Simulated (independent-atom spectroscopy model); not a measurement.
X-ray fluorescence of Cs₃ZnH₅

Material: Cs₃ZnH₅, density 3.751 g/cm³ (from a DFT-relaxed cell). Calculated with the Sherman equation for a thick sample under monochromatic light: primary fluorescence only, ideal detector. Only a fixed set of main lines is modelled (Kα, Kβ; from Sc Lℓ, Lη, Lα, Lβ1-4,6,15, Lγ1-3; from Gd Mα and Mβ, which are rough), and Siegbahn partners within 80 eV are merged at their weighted mean. Lines under 1 keV or 0.3 % are left out.

Input settings:

```yaml
task: "xrf"
elements: ["Cs", "Zn", "H"]
counts: [3, 1, 5]
density: 3.751   # g/cm^3
photon_energy: 17.479   # keV
incidence_angle: 45   # deg
take_off_angle: 45   # deg
```

Conditions: 17.479 keV photons, incidence 45°, take-off 45° from the surface.

| energy (keV) | assignment | relative intensity | depth (μm) |
| --- | --- | --- | --- |
| 3.795 | Cs Lℓ | 0.81 | 3.8 |
| 4.142 | Cs Lη | 0.42 | 4.6 |
| 4.285 | Cs Lα1,2 | 27.8 | 5.0 |
| 4.620 | Cs Lβ1 | 19.2 | 5.9 |
| 4.690 | Cs Lβ3,4 | 12.1 | 6.1 |
| 4.781 | Cs Lβ6 | 0.30 | 6.4 |
| 4.935 | Cs Lβ2,15 | 5.8 | 6.9 |
| 5.281 | Cs Lγ1 | 1.7 | 3.3 |
| 5.549 | Cs Lγ2,3 | 1.3 | 2.8 |
| 8.631 | Zn Kα1,2 | 100.0 | 6.9 |
| 9.572 | Zn Kβ1,3 | 17.1 | 8.7 |

The depth is the 1/e sampling depth of each line in this geometry.

Q: How do the shares of the listed intensity compare with the atomic fractions?

A: Zn: 62.8 % of the intensity, 11.1 % of the atoms; Cs: 37.2 % of the intensity, 33.3 % of the atoms. Excitation, fluorescence yield and absorption in the matrix differ from line to line. No peak is listed for H (not excited, outside the range or under the cut).
